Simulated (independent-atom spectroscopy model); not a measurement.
## TaN: ion backscattering

Material: TaN, density 14.3 g/cm³ (nominal value). Simulated ion backscattering from a thin film (Rutherford cross sections with L'Ecuyer screening, mean atomic weights, no energy loss or resonances); ideal resolution, and atoms about as light as the ion give no peak.

Conditions: 1 MeV ⁴He ions, scattering angle 170°.

```csv
energy (keV),assignment,relative intensity,kinematic factor,cross section (b/sr)
311,N,0.80,0.3113,0.218
916,Ta,100.0,0.9159,27.2
```

**Question.** How do the shares of the listed intensity compare with the atomic fractions?

**Answer.** Ta: 99.2 % of the intensity, 50.0 % of the atoms; N: 0.8 % of the intensity, 50.0 % of the atoms. The Rutherford cross section grows roughly as Z².
